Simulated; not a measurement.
With plane-wave PAW PBE, YSi₂Ru₂ in the tetragonal phase (I4/mmm; Y on 2a, Si on 4e, Ru on 4d) relaxes to a = 4.179 Å, c = 9.591 Å. Against the elements it lies at -902 meV/atom, with no fitted shifts.

Electronic character: metallic (no gap).

The first step of the workflow began from a Materials Project structure, measured or hypothetical; the Crystallography Open Database files this formula in space group No. 139, but the cells were not matched. Its standing as an ambient phase is unchecked. Symmetry was held in the PBE relaxation; whether a distortion lowers the energy is not shown. No spin polarisation was allowed. The references are the lowest solids computed at this level, not always the standard phases. Spin–orbit coupling is left out wherever it is not named.

Potentials: the later of the program's two PAW sets.
